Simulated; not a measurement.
Input file:

```yaml
crystal:
  lattice:
    - [3.3183379728, 0.0, 0.0]
    - [0.0, 3.3183379728, 0.0]
    - [0.0, 0.0, 3.1817705214]
  atoms:
    - { symbol: Be, position: [0.0, 0.0, 0.5] }
    - { symbol: Mg, position: [0.5, 0.5, 0.0] }
basis:
  ecutwfc: 420
kpoints:
  mp_grid: { grid: [12, 12, 14] }
hamiltonian:
  xc: pbe
scf:
  occupations: { method: gaussian, width: 0.1 }
output:
  forces: true
  stress: true
  eigenvalues: true
```

Launched with
```bash
dft run input.yaml --threads 1 --pin off --max-ram 1331MiB --backend cpu --events-out ev --progress --plain --runs-dir out
```

Method: DFT PBE, scalar-relativistic, plane waves, PAW.

From the run's log, abridged (final results; tables in files aren't shown):

```
SCF 1 converged in 6 iterations: F = -2015.636080 eV  dr2 = 5.10e-10
SCF converged after 6 iterations
Free energy (F): -2015.636080 eV
Harris-Foulkes:  -2015.636080 eV  (|F-HF|=6.90e-10)
Internal energy: -2015.632547 eV  (E = F + TS)
E sigma→0 (E₀):  -2015.634314 eV
Entropy (-TS):   -0.003533 eV (-1.767 meV/atom)
Fermi energy:    5.155939 eV
--- Per-component energies (eV) ---
  E_band       = -357.216489
  E_kinetic    = 90.268081
  E_local      = -1713.320591  (includes V_loc(G=0)·N_el)
  E_nonlocal   = 99.840338
  E_hartree    = 624.998858
  E_xc         = -46.013273
  E_vxc        = -54.627833  (∫ρ·V_xc dr)
  E_paw        = -351.809468  (= ΣΔE_a)
  E_vpaw       = -29.375068  (= ΣTr[D̂ρ^β])
  E_aug_tail   = -0.000005  (compensation charges beyond the density's cutoff)
  E_ewald      = -719.596486
  E_smearing   = -0.003533  (= −TS)
--- Forces (eV/Å), atoms counted from 1 ---
  atom   1  Be     0.00000000     0.00000000     0.00000000
  atom   2  Mg     0.00000000     0.00000000     0.00000000
--- Stress (GPa, compression-positive) ---
       -7.843102       0.000000       0.000000
        0.000000      -7.843102       0.000000
        0.000000       0.000000      -7.693193
  P = ⅓ Tr σ = -7.7931 GPa (-77.931 kbar)
--- Band table (eV; the first three rows and the last of 224) ---
  k-point 0: bands = ["-70.6431", "-37.3895", "-37.3895", "-37.3882", "-2.4540", "8.3146", "8.3146", "9.2751", "10.7531", "11.1385"]
  k-point 1: bands = ["-70.6430", "-37.3894", "-37.3894", "-37.3891", "-2.3840", "8.3716", "8.3716", "8.4311", "10.8276", "11.7698"]
  k-point 2: bands = ["-70.6429", "-37.3915", "-37.3892", "-37.3892", "-2.1744", "7.0407", "8.5399", "8.5399", "11.0512", "12.4798"]
  k-point 223: bands = ["-70.6410", "-37.4036", "-37.3976", "-37.3976", "5.4462", "5.5717", "5.5717", "7.3494", "7.7206", "7.9197"]
```

The calculation finished and met its thresholds.

The PBE single point behind this (2 atoms in its input) took 6.8 s of wall time on one thread (processor not recorded). The program was a development build.
